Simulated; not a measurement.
**Is this Be3CdS2 stable against decomposition?**

Computed with DFT PBE, scalar-relativistic, plane waves, PAW. Settings: cutoff 420 eV, Γ-centred meshes spaced at most about 0.3 Å⁻¹, and about 0.25 Å⁻¹ or finer for metals (2π included), Gaussian smearing. No spin polarisation.

Formation energies are uncorrected and refer to the elements' standard structures at the same level.

All energies are static (0 K, no zero-point motion). The reference form of S is held partly by dispersion forces, which this level lacks.

The competitors are the elements and 3 reference phases of this chemical system (from databases or known types: BeS, CdS, CdS2), relaxed at the same level; other known phases may be missing.

The candidate was reached from: ErCo3Ge2 type (P6mm), changed on relaxing.

```cif
data_structure
_symmetry_space_group_name_H-M 'P 1'
_symmetry_Int_Tables_number 1
_cell_length_a 5.5976
_cell_length_b 5.5976
_cell_length_c 3.1419
_cell_angle_alpha 90.000
_cell_angle_beta 90.000
_cell_angle_gamma 120.000
_cell_volume 85.26
loop_
_atom_site_label
_atom_site_type_symbol
_atom_site_fract_x
_atom_site_fract_y
_atom_site_fract_z
_atom_site_occupancy
Be1 Be 0.50000 0.50000 0.50000 1
Be2 Be 0.50000 0.00000 0.50000 1
Be3 Be 0.00000 0.50000 0.50000 1
Cd1 Cd 0.00000 0.00000 0.50000 1
S1 S 0.66667 0.33333 0.00000 1
S2 S 0.33333 0.66667 0.00000 1
```

Question: Is it stable, and against what?

Answer: Not stable. Its formation energy is 0.038 eV/atom. The lowest competing mixture at this composition is this:

```
phase      space group   source  share of atoms  ΔE_f (eV/atom)
   Be                -  element          0.1667           0.000
   Cd                -  element          0.1667         -0.0060
  BeS  F-43m (No. 216)      COD          0.6667          -1.070
```

The lowest database cell of Cd (-0.0060) lies slightly below the reference, hence the non-zero entry.

The mixture lies at -0.714 eV/atom, and the candidate lies 0.75 eV/atom above it. The candidate matches no cell in the subsets of the Crystallography Open Database and the Materials Project at hand. A phase this far over the hull is unlikely to be made. Shaken at random and relaxed again it fell by 0.35 eV/atom, so it probably isn't a firm minimum.
